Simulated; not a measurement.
An input:

Input:
```yaml
crystal:
  lattice:
    - [4.4653671371, 0.0, 0.0]
    - [-2.2326835686, 3.867121378, 0.0]
    - [0.0, 0.0, 13.6545004281]
  atoms:
    - { symbol: Pb, position: [0.6666666667, 0.3333333333, 0.4999856806] }
    - { symbol: Pb, position: [0.3333333333, 0.6666666667, 0.9999856806] }
    - { symbol: I, position: [0.6666666667, 0.3333333333, 0.8633323929] }
    - { symbol: I, position: [0.3333333333, 0.6666666667, 0.3633323929] }
    - { symbol: I, position: [0.0, 0.0, 0.1366819265] }
    - { symbol: I, position: [0.0, 0.0, 0.6366819265] }
kpoints:
  mp_grid: { grid: [7, 7, 2] }
basis: { xc_grid: 2 }
hamiltonian:
  xc: lda
  pseudopotentials: { kind: paw }
scf:
  occupations: { method: gaussian, width: 0.01 }
relax:
  f_tol: 0.002
  max_steps: 60
  cell: { stress_tol: 0.004 }
output: { eigenvalues: true }
```

How many symmetry operations and irreducible k-points will the run report?

12 operations, 16 of 98 k-points.

With a cutoff of 420 eV, how many plane waves at Γ?

4599.

It took very roughly 40 core-seconds on shared server cores.

Space group P6_3mc. The workflow started from a Materials Project entry (that database holds measured and hypothetical structures alike); the Crystallography Open Database files this formula in space group No. 186, but the cells were not matched. It is not the phase usual at ambient conditions (space group No. 164). The LDA relaxation kept the symmetry of its start; whether a distortion lowers the energy is not shown. A crystal of weakly bound layers computed without a dispersion correction: the cell and the soft elastic constants depend strongly on that. Spin–orbit coupling is left out wherever it is not named.

Potentials: the later of the program's two PAW sets.

The program is a plane-wave DFT code.
